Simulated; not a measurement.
## CSO: all-electron results

```
C S O
1.0
     3.29399    1.90179    2.02352
    -3.29399    1.90179    2.02352
     0.00000   -3.80357    2.02352
C S O
1 1 1
Direct
  0.79770 0.79770 0.79770
  0.54100 0.54100 0.54100
  0.99149 0.99149 0.99149
```

Atoms are numbered in the order listed.

The conventional cell has a = 6.588 Å, b = 6.588 Å, c = 6.071 Å, α = 90.00°, β = 90.00°, γ = 120.00°. Around C (atom 1) lie 1 O at 1.18 Å. Around S (atom 2) lie 1 C at 1.56 Å. O (atom 3) has 1 C at 1.18 Å as nearest neighbours.

Structure from Materials Project entry mp-28240 (possibly hypothetical), not relaxed further.

Levels of theory: DFT, PBE, all-electron LAPW, scalar-relativistic; DFT, PBE, PAW with the program's default frozen-core files, scalar-relativistic.

For LAPW: a Γ-centred 7×7×7 k mesh, Fermi–Dirac smearing of 0.02 eV, basis error target 1 meV/atom, no spin polarisation. PAW takes a cutoff of 420 eV at this cell. The runs share mesh, smearing and spin set-up. Values come from LAPW unless marked.

* Band gap: 4.91 eV, indirect from L (0.5, 0, 0) to the line Γ–F (0.5, -0.5, 0)
* Stress xx, yy, zz (compression positive): 0.31, 0.31, -0.52 GPa
* Largest force: 0.932 eV/Å on C1
* Smallest direct gap on the path: 5.05 eV
* Löwdin charges (with 0.22 e of the cell spilling out of the atomic basis, so their sizes and signs hang on that basis): C1 0.30, S2 0.14, O3 -0.21 e
* Bader charges (from the PAW run): C1 +0.53, S2 +0.56, O3 -1.09 e
* Volume per atom: 25.35 Å³
* Pressure at this cell: 0.03 GPa

Cost: of two timed runs behind this (inputs of 3 atoms), the shorter took 50 s of wall time and the longer 2.9 min, on one thread (processor not recorded). The program was a development build.
